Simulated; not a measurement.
Te2Pd in space group P-3m1 (No. 164; Pd on 1a, Te on 2d) under volume change, LDA in a plane-wave PAW code, shape and atoms relaxed at each volume.

```tsv
V (Å³/atom)	E − E(relaxed) (meV/atom)	P (GPa)
21.267	55.7	9.55
21.968	22.8	5.64
22.669	…	…
23.370	0.0	0.00
24.071	…	…
24.772	16.8	-3.47
25.473	34.1	-4.36
```

Problem. Complete the blanks.

Solution. 
- 22.669, E − E(relaxed) (meV/atom): 5.3
- 22.669, P (GPa): 2.49
- 24.071, E − E(relaxed) (meV/atom): 4.6
- 24.071, P (GPa): -1.99

Problem. What does a third-order Birch–Murnaghan fit give for V₀, B₀ and B′?

Solution. V₀ = 23.36 Å³/atom, B₀ = 72.1 GPa, B′ = 7.6.

The workflow started from an entry of the Crystallography Open Database (COD). Its standing as an ambient phase is unchecked. The cell was relaxed with LDA under the symmetry of its start; its stability against distortions is not shown here. The run is not spin-polarised. A crystal of weakly bound layers computed without a dispersion correction: the cell and the soft elastic constants depend strongly on that. Scalar-relativistic: spin–orbit coupling is off unless named, which matters more the heavier the elements.

Potentials: the later of the program's two PAW sets.
